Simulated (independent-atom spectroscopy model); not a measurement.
**In₂NiS₄: calculated X-ray and electron spectroscopy data**

Density 4.754 g/cm³ (from a cell in the Crystallography Open Database); formula mass 417 g/mol; mass fractions In 55.1 %, Ni 14.1 %, S 30.8 %.

**X-ray optical constants.** With n = 1 − δ + iβ, δ and β are computed by summing Henke factors over the formula unit; they are rough near edges. The attenuation length counts photoabsorption alone, and no critical angle is given where β exceeds 0.3 δ.

| hν (eV) | δ | β | attenuation length (μm) | critical angle (°) |
| --- | --- | --- | --- | --- |
| 91.84 | 3.945e-02 | 3.311e-02 | 0.0324 | – |
| 183.3 | 8.648e-03 | 7.979e-03 | 0.0675 | – |
| 268 | 5.726e-03 | 3.932e-03 | 0.0936 | – |
| 369 | 3.547e-03 | 1.697e-03 | 0.158 | – |
| 2750 | 1.075e-04 | 1.776e-05 | 2.02 | 0.840 |
| 4510.8 | 4.214e-05 | 7.675e-06 | 2.85 | 0.526 |
| 5414.7 | 3.034e-05 | 3.983e-06 | 4.57 | 0.446 |
| 8047.8 | 1.380e-05 | 9.246e-07 | 13.3 | 0.301 |
| 12398.4 | 5.874e-06 | 2.381e-07 | 33.4 | 0.196 |
| 17479.3 | 2.937e-06 | 6.501e-08 | 86.8 | 0.139 |

The total electron density is 1.31 per Å³.

**X-ray fluorescence.** Simulated primary fluorescence of a thick homogeneous sample (Sherman equation, xraylib cascade cross sections); no secondary enhancement or detector response. Only a fixed set of main lines is modelled (Kα, Kβ; from Sc Lℓ, Lη, Lα, Lβ1-4,6,15, Lγ1-3; from Gd Mα and Mβ, which are rough), and Siegbahn partners within 80 eV are merged at their weighted mean. Lines under 1 keV or 0.3 % are left out.

Conditions: 12 keV photons, incidence 30°, take-off 60° from the surface.

```
energy (keV)  assignment  relative intensity  depth (μm)
       2.307     S Kα1,2                 3.4         1.8
       3.286    In Lα1,2                 8.5         2.3
       3.487      In Lβ1                 4.2         2.6
       3.559    In Lβ3,4                 1.7         2.7
       3.714   In Lβ2,15                 1.2         3.0
       3.922      In Lγ1                0.36         2.0
       7.472    Ni Kα1,2               100.0         5.6
       8.265    Ni Kβ1,3                15.9         6.5
```

The depth is the 1/e sampling depth of each line in this geometry.

**Electron mean free paths.** Computed with TPP-2M (inelastic) and free-atom Dirac partial waves (elastic, transport); the effective attenuation length for overlayers is L = λ(1 − 0.738 ω) with albedo ω = λ/(λ + λ_tr). The TPP-2M gap parameter is set to 0, which shortens the paths if the solid is an insulator. Both formulas are extrapolated above 2 keV.

TPP-2M valence count per formula unit: 40; free-electron plasmon energy 19.5 eV.

```tsv
energy (eV)	inelastic λ (nm)	elastic (nm)	transport (nm)	albedo	attenuation length (nm)
200	0.688	0.512	1.37	0.334	0.518
1000	2.05	1.18	7.07	0.225	1.71
1200	2.36	1.31	8.96	0.208	2.00
1400	2.66	1.43	11.0	0.195	2.27
1810	3.26	1.67	15.5	0.174	2.84
3930	6.11	2.75	47.2	0.115	5.59
5000	7.46	3.22	67.5	0.099	6.91
10000	13.4	5.26	198	0.063	12.8
```

**Photoelectron survey.** Peak areas are calculated for a homogeneous solid (computed cross sections, dipole angular factors, TPP-2M paths, tabulated binding energies of the elements, no chemical shifts). The TPP-2M gap parameter is set to 0, which shortens the paths if the solid is an insulator. At this photon energy non-dipole terms are ignored and TPP-2M is extrapolated. Listed are full shells bound by more than 14 eV, with kinetic energy above 150 eV and area above 1 % of the strongest (a doublet is listed only if both partners pass the cuts on binding and kinetic energy, and then whole if its stronger partner passes 1 %); Auger lines and the 2s levels of N, O and F are left out, and shallow levels are bands in real solids.

Conditions: photon energy 5414.7 eV, 54.7° between source and analyser.

Peaks as binding energy (eV) (assignment, relative intensity): 16.9 (In 4d5/2, 1.6), 17.7 (In 4d3/2, 1.2), 66.2 (Ni 3p3/2, 1.3), 68.0 (Ni 3p1/2, 0.69), 73.5 (In 4p, 9.6), 110.8 (Ni 3s, 2.0), 122.9 (In 4s, 4.4), 162.5 (S 2p3/2, 1.9), 163.6 (S 2p1/2, 0.97), 230.9 (S 2s, 8.4), 443.9 (In 3d5/2, 12.5), 451.4 (In 3d3/2, 8.9), 665.3 (In 3p3/2, 32.7), 703.2 (In 3p1/2, 18.0), 827.2 (In 3s, 19.2), 852.7 (Ni 2p3/2, 9.1), 870.0 (Ni 2p1/2, 4.9), 1008.6 (Ni 2s, 11.7), 2472.0 (S 1s, 83.0), 3730.0 (In 2p3/2, 100.0), 3938.0 (In 2p1/2, 50.3), 4238.0 (In 2s, 29.8).
